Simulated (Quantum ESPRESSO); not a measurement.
```cif
data_B2N2
_chemical_formula_sum 'B2 N2'
_space_group_name_H-M_alt 'P 1'
_space_group_IT_number 1
_cell_length_a 2.50502
_cell_length_b 2.50502
_cell_length_c 6.58925
_cell_angle_alpha 90.000
_cell_angle_beta 90.000
_cell_angle_gamma 120.000
loop_
_space_group_symop_operation_xyz
  'x, y, z'
loop_
_atom_site_label
_atom_site_type_symbol
_atom_site_fract_x
_atom_site_fract_y
_atom_site_fract_z
_atom_site_occupancy
B1 B 0.00000 0.00000 0.00000 1
B2 B 0.33333 0.66667 0.50000 1
N1 N 0.33333 0.66667 0.00000 1
N2 N 0.66667 0.33333 0.50000 1
```

Cell and atoms were relaxed with PBE+D3(BJ) from Materials Project entry mp-604884, within its symmetry.

Problem. What does PBEsol (pw.x of Quantum ESPRESSO, ONCV potentials, without SOC) give for the electronic structure near the Fermi level?

Solution. The PBEsol gap is indirect, 4.28 eV, from H to M; the smallest direct gap is 4.42 eV. Another valence extremum on the path lies within 0.02 eV, too close to call. 

This is not the ordinary phase of the substance; no match was found in the copy of COD used, and its stability was not checked.
